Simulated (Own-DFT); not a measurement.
# Response to strain: 4H SiC, 72 atoms (C36Si36)

All numbers below are calculated, not measured. The program, named Own-DFT, is a retired in-house plane-wave density functional code that no person has reviewed. Each row is one single-point run on a periodic cell that was not relaxed, without spin or spin-orbit coupling.

Settings of every run: PBE; PseudoDojo norm-conserving scalar-relativistic files; cutoff 42 hartree; 4 x 4 x 3 k mesh centred on Gamma; Fermi-Dirac smearing of 0.1 eV.

Known limits: forces on such cells passed a denser k mesh, each cell not checked; stress not checked against mesh or cutoff.

Unstrained cell vectors in Å: (9.248, 0.000, 0.000); (-4.624, 8.009, 0.000); (0.000, 0.000, 10.068). The unstrained cell has measured lattice constants (interpolated for alloys), not those of this functional. That, the random moves and any unrelaxed bonds set the pressure at no strain. Each run strains this cell uniformly, with the atoms carried along. Every atom was also moved at random, by a Gaussian of width 0.05 Å on each axis. Strain is the symmetric tensor, in per cent. Stress is positive in tension, and the pressure is minus a third of its trace.

| run | e_xx (%) | e_yy (%) | e_zz (%) | e_yz (%) | e_xz (%) | e_xy (%) | s_xx (GPa) | s_yy (GPa) | s_zz (GPa) | s_yz (GPa) | s_xz (GPa) | s_xy (GPa) | P (GPa) | E (meV/atom) |
|---|---|---|---|---|---|---|---|---|---|---|---|---|---|---|
| 1 | -1.98 | -0.16 | 0.37 | -0.35 | 0.35 | -0.04 | -16.73 | -7.47 | -3.66 | -0.33 | -0.60 | -0.05 | 9.29 | 13.6 |
| 2 | -0.50 | -0.65 | 1.97 | -1.09 | 1.88 | 1.11 | -8.37 | -8.60 | 4.91 | -3.55 | 6.81 | 5.35 | 4.02 | 17.5 |
| 3 | 1.96 | 1.40 | 1.98 | 0.12 | -0.20 | -0.43 | 7.93 | 4.87 | 4.95 | 1.01 | -0.56 | -1.68 | -5.92 | 4.5 |
| 4 | 1.60 | -1.95 | -0.35 | 0.46 | 0.49 | 1.45 | 2.10 | -14.34 | -7.89 | 1.29 | 0.69 | 6.75 | 6.71 | 0.9 |
| 5 | -0.15 | 1.01 | -1.62 | 0.03 | 1.08 | 1.02 | -4.09 | -0.34 | -16.49 | 0.68 | 3.74 | 4.59 | 6.97 | 16.5 |
| 6 | 0.46 | 1.32 | -0.61 | 1.28 | -1.94 | -1.64 | -1.08 | 1.15 | -7.10 | 3.27 | -6.52 | -7.36 | 2.34 | 10.5 |
| 7 | -0.20 | 0.37 | 1.88 | -1.39 | -0.11 | -0.02 | -3.17 | -2.86 | 3.54 | -3.73 | -0.64 | 0.92 | 0.83 | 13.4 |
| 8 | 0.14 | -1.40 | 1.51 | -0.45 | -1.09 | -0.42 | -4.21 | -12.58 | 2.61 | -0.44 | -3.76 | -2.49 | 4.73 | 0.5 |
| 9 | -0.47 | -0.39 | 0.69 | -0.27 | 0.09 | 0.84 | -7.21 | -8.93 | -1.91 | -0.47 | -0.11 | 3.31 | 6.02 | 28.5 |
| 10 | 0.92 | 1.68 | 0.47 | 0.94 | 1.10 | -1.90 | 3.32 | 5.10 | -3.54 | 2.35 | 3.02 | -7.34 | -1.62 | 1.9 |
| 11 | 1.51 | 0.96 | 0.26 | 0.73 | 0.18 | -0.02 | 4.62 | 0.93 | -3.24 | 2.83 | 1.27 | -1.36 | -0.77 | 0.0 |
| 12 | -0.66 | -0.33 | -0.75 | -1.12 | -1.65 | 0.75 | -12.33 | -6.29 | -11.61 | -3.39 | -6.81 | 4.12 | 10.08 | 44.7 |
| 13 | -0.37 | 1.76 | 0.85 | 0.22 | -1.47 | 1.39 | -5.03 | 4.95 | -2.11 | 1.15 | -5.36 | 7.28 | 0.73 | 19.2 |
| 14 | 1.64 | 1.38 | -1.29 | 0.48 | -0.79 | 1.05 | 3.40 | 3.17 | -11.87 | 1.97 | -3.17 | 4.12 | 1.77 | 19.3 |
| 15 | -1.77 | -0.10 | 0.16 | -1.36 | 0.81 | 0.91 | -14.92 | -8.02 | -4.48 | -4.43 | 3.06 | 5.72 | 9.14 | 19.0 |
| 16 | -1.42 | -1.72 | 1.76 | 1.24 | 1.93 | 1.74 | -13.19 | -13.79 | 2.28 | 4.05 | 5.76 | 8.36 | 8.23 | 17.4 |
| 17 | 0.97 | -1.88 | 0.52 | -0.37 | 1.56 | -0.42 | ? | ? | ? | ? | ? | ? | ? | ? |

E is the free energy for each atom above the lowest run shown.

## Worked fit

Each stress component was fitted by least squares to a constant and the strains of the runs shown, as fractions, with shears doubled. Shear strains stay in the fit of a normal stress only where such slopes are resolved. The slopes, in GPa:

```
stress  at no strain  per e_xx  per e_yy  per e_zz  scatter
  s_xx          -5.1  564 ± 29  108 ± 29   73 ± 29     1.27
  s_yy          -5.2   80 ± 19  535 ± 20   34 ± 20     0.85
  s_zz          -6.0   26 ± 25   10 ± 25  544 ± 25     1.09
```

Each shear stress against twice its own strain: yz 151 ± 9, xz 175 ± 9, xy 224 ± 12 GPa. These are stiffnesses along x, y and z of the frame in which the cell vectors are given, which need not be the crystal's axes. The atoms are held to the strained lattice; where symmetry lets them move under strain, relaxing them would lower some slopes. The table should be nearly symmetric about its diagonal, and what it lacks of that shows the noise. A ninth of its sum, 219 ± 4 GPa, estimates the bulk modulus near the mean pressure of these runs, 3.9 GPa, so it lies above the value at zero pressure.

## Withheld run

Question: what normal stresses and pressure should run 17 give?

The fit gives s_xx = -1.3, s_yy = -14.3, s_zz = -3.1 and P = 6.2 GPa. The calculation gave -1.55, -13.68, -4.19 and P = 6.47 GPa.
